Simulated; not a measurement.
A starting guess for Cr:

```yaml
crystal:
  lattice:
    - [-1.44000, 1.44000, 1.44000]
    - [1.44000, -1.44000, 1.44000]
    - [1.44000, 1.44000, -1.44000]
  atoms:
    - { symbol: Cr, position: [0.00000, 0.00000, 0.00000] }
```

Spin-polarised; directions of the starting spins, atom by atom: ↑.

Q: What pressure does PBEsol in a plane-wave PAW code find here?

A: -16.8 GPa.

Q: Cell and atoms are relaxed under the start's symmetry. What changes?

A: The volume shrinks by 6.7 % and the energy changes by -44 meV/atom; space group Im-3m. Structure at the end of this first relaxation, on a 16×16×16 k-mesh:
```yaml
crystal:
  lattice:
    - [-1.40734, 1.40734, 1.40734]
    - [1.40734, -1.40734, 1.40734]
    - [1.40734, 1.40734, -1.40734]
  atoms:
    - { symbol: Cr, position: [0.00000, 0.00000, 0.00000] }
```

The cell was relaxed with PBEsol under the symmetry of its start. The workflow began spin-polarised and lost its moments. The results are thus for non-magnetic Cr. Textbook magnetic order: a spin-density-wave antiferromagnet, which this one-atom cell cannot hold.

Potentials: the earlier of the program's two PAW sets. The files were generated under PBE; for other functionals the program regenerates the frozen cores, and for LDA and PBEsol the local potential too.
